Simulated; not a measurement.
The relaxed structure here is a generated cell of TiAl: the first start was made by placing the elements on the sites of a structure type, and the end was not matched to a known phase here, so it may be hypothetical. Known forms of TiAl include space group No. 123.

A relaxed structure of TiAl. Space group P4₃2₁2 (No. 96). The numbers are results of PBE (plane waves to 420 eV, PAW, scalar-relativistic), not measurements.

```cif
data_Al4Ti4
_chemical_formula_sum 'Al4 Ti4'
_space_group_name_H-M_alt 'P 1'
_space_group_IT_number 1
_cell_length_a 4.89147
_cell_length_b 4.89147
_cell_length_c 5.58176
_cell_angle_alpha 90.000
_cell_angle_beta 90.000
_cell_angle_gamma 90.000
loop_
_space_group_symop_operation_xyz
  'x, y, z'
loop_
_atom_site_label
_atom_site_type_symbol
_atom_site_fract_x
_atom_site_fract_y
_atom_site_fract_z
_atom_site_occupancy
Al1 Al 0.70519 0.70519 0.50000 1
Al2 Al 0.29481 0.29481 0.00000 1
Al3 Al 0.79481 0.20519 0.25000 1
Al4 Al 0.20519 0.79481 0.75000 1
Ti1 Ti 0.80534 0.19466 0.75000 1
Ti2 Ti 0.19466 0.80534 0.25000 1
Ti3 Ti 0.69466 0.69466 0.00000 1
Ti4 Ti 0.30534 0.30534 0.50000 1
```

| Item | Value |
|---|---|
| Volume per atom | 16.69 Å³ |
| Band gap | no gap (metallic) |
| Density of states at the Fermi level | about 1.2 states/eV/atom (0.05 eV Fermi–Dirac broadening, 10×10×9 k-mesh) |
| Shortest distances | Al–Ti 2.77 Å; Al–Al 2.85 Å; Ti–Ti 2.87 Å |
| k-mesh | 10×10×9 |

No spin polarisation in the result.

The run could not lose the symmetry of its start, so the end can be a saddle point.

It was reached from a disturbed copy of a Fd-3m (No. 227) cell (AFLOW prototype AB_cF16_227_a_b (B32, as in NaTl)), against which it lies -0.10 eV/atom.
